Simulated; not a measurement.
Input and command of a plane-wave DFT calculation:

```yaml
crystal:
  lattice:
    - [5.1222048694, 0.0, 0.0]
    - [0.0, 3.1570347433, 5.7861944344]
    - [0.0, -3.1570347433, 5.7861944344]
  atoms:
    - { symbol: Mg, position: [0.5, 0.6701441262, 0.1694137002] }
    - { symbol: Mg, position: [0.5, 0.1694137002, 0.6701441262] }
    - { symbol: Mg, position: [0.0, 0.8274698766, 0.3149114156] }
    - { symbol: Mg, position: [0.0, 0.3149114156, 0.8274698766] }
    - { symbol: Mg, position: [0.0, 0.3311715489, 0.3311715489] }
    - { symbol: Mg, position: [0.0, 0.8238994429, 0.8238994429] }
    - { symbol: Zr, position: [0.5, 0.6853090137, 0.6853090137] }
    - { symbol: Tl, position: [0.5, 0.177675876, 0.177675876] }
basis:
  ecutwfc: 420
kpoints:
  mp_grid: { grid: [4, 4, 4] }
hamiltonian:
  xc: pbe
scf:
  occupations: { method: gaussian, width: 0.1 }
output:
  forces: true
  stress: true
  eigenvalues: true
```

```bash
dft run input.yaml --threads 1 --pin off --max-ram 2560MiB --backend cpu --events-out ev --progress --plain --runs-dir out
```

Processor: Intel(R) Xeon(R) Processor @ 2.70GHz, 1 thread, on a host shared with other jobs.

Problem. How long does it run, and how much memory does it take?

Solution. About 14 s on 1 thread of Intel(R) Xeon(R) Processor @ 2.70GHz (shared host), peak memory 0.48 GiB. It solves 51 bands at 21 k points (the mesh reduced by the symmetry that the task leaves, which can be less than the crystal's) with about 3645 plane waves, in 7 SCF iterations.
